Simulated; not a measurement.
Given:

Li2S:
```
CELL_PARAMETERS angstrom
      0.00000     2.84519     2.84519
      2.84519     0.00000     2.84519
      2.84519     2.84519     0.00000
ATOMIC_POSITIONS crystal
  Li 0.25000 0.25000 0.25000
  Li 0.75000 0.75000 0.75000
  S  0.00000 0.00000 0.00000
```

This is the r²SCAN-relaxed structure.

Problem. All from the unnamed program at the r²SCAN level (PAW), unless another level is named. Give the formation energy from the elements (no fitted shifts).

Solution. -1.51 eV/atom.

Problem. And the band gap?

Solution. 3.87 eV (indirect).

Problem. Give the conduction-band minimum.

Solution. at X (3 equivalent valleys).

Problem. Predict the weight of the conduction-edge state by species (Voronoi cells).

Solution. Li 76 %, S 24 %.

Problem. And the weight of the valence-edge state by species (Voronoi cells)?

Solution. S 81 %, Li 19 %.

Space group Fm-3m (anti-fluorite). The r²SCAN relaxation kept the symmetry of its start. The references are the lowest solids computed at this level, not always the standard phases.

Potentials: the later of the program's two PAW sets.
